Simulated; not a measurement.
VCu3S4 in space group P-43m (No. 215; V on 1a, Cu on 3d, S on 4e) at seven volumes, plane-wave PAW LDA, atoms relaxed at each in a fixed cubic cell. One row is withheld.

| V (Å³/atom) | P (GPa) |
|---|---|
| 16.395 | ? |
| 16.936 | 3.86 |
| 17.476 | 1.79 |
| 18.017 | -0.01 |
| 18.557 | -1.53 |
| 19.098 | -2.82 |
| 19.638 | -4.01 |

**Question.** Fit the shown pressures and predict the withheld one.

**Answer.** P = (3/2)B₀(x^(7/2) − x^(5/2))[1 + (3/4)(B′ − 4)(x − 1)] with x = (V₀/V)^(2/3). Least squares on the six rows gives V₀ = 18.019 Å³/atom, B₀ = 55.0 GPa, B′ = 3.97. At V = 16.395, x = 1.0650 and P = 6.27 GPa. The run itself gave 6.28 GPa.

The workflow started from a Materials Project entry (that database holds measured and hypothetical structures alike); the Crystallography Open Database files this formula in space group No. 215, but the cells were not matched. Whether it is the stable phase at ambient conditions was not checked. The cell was relaxed with LDA under the symmetry of its start; phonons on a q-mesh show no instability. The run is not spin-polarised.

Potentials: the later of the program's two PAW sets.
